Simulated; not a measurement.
ZnPbO₃:
```xyz
10
Lattice="2.7166 1.5684 4.7783 -2.7166 1.5684 4.7783 0.0000 -3.1369 4.7783" Properties=species:S:1:pos:R:3 pbc="T T T"
Zn     0.0000     0.0000     7.1823
Zn     0.0000     0.0000     0.0149
Pb     0.0000     0.0000     3.1439
Pb     0.0000     0.0000    10.3113
O      1.8321     0.2082     6.3568
O     -1.0963     1.4825     6.3568
O     -0.7357    -1.6907     6.3568
O      0.7357     1.4461     8.7459
O      0.8845    -1.3602     8.7459
O     -1.6203    -0.0859     8.7459
```

Relaxed with PBEsol. Special points in fractions of this cell's reciprocal vectors: Γ (0.000, 0.000, 0.000); T (0.500, 0.500, 0.500); H2 (0.762, 0.238, 0.500); H0 (0.500, -0.238, 0.238); L (0.500, 0.000, 0.000); S0 (0.369, -0.369, 0.000); S2 (0.631, 0.000, 0.369); F (0.500, 0.000, 0.500).

List the band energies nearest the Fermi level at these points for the unnamed program at the PBEsol level (PAW).

In eV from the Fermi level; about four levels below and three above (degenerate sets whole), none deeper than 8.9 eV; points with the same levels are listed once.

```
k                           below                above
--  -----------------------------  -------------------
Γ   -0.79 -0.79 -0.18 -0.05 -0.05       2.99 5.44 7.02
T         -0.45 -0.45 -0.45 -0.45  2.26 2.26 6.02 6.02
H2        -0.83 -0.83 -0.32 -0.32  2.54 2.54 5.93 5.93
L         -0.92 -0.92 -0.37 -0.37  2.26 2.26 5.88 5.88
S0        -0.90 -0.82 -0.38 -0.21       2.37 2.57 5.71
F         -0.94 -0.89 -0.43 -0.11       2.30 2.98 5.63
```

Space group R3c. The first step of the workflow began from a Materials Project structure, measured or hypothetical; the Crystallography Open Database copy checked does not list it. The structure is of the LiNbO₃ type, a polar ordered variant of corundum, with Zn and Pb on separate sites. Whether it is the stable phase at ambient conditions was not checked. Symmetry was held in the PBEsol relaxation; of distortions, only those at the zone centre were tested. A small band overlap can be real or an error of a semilocal functional. The Fermi level of a semimetal is unsure by some 0.05 eV on such meshes. Spin–orbit coupling is left out wherever it is not named.

Potentials: the later of the program's two PAW sets.
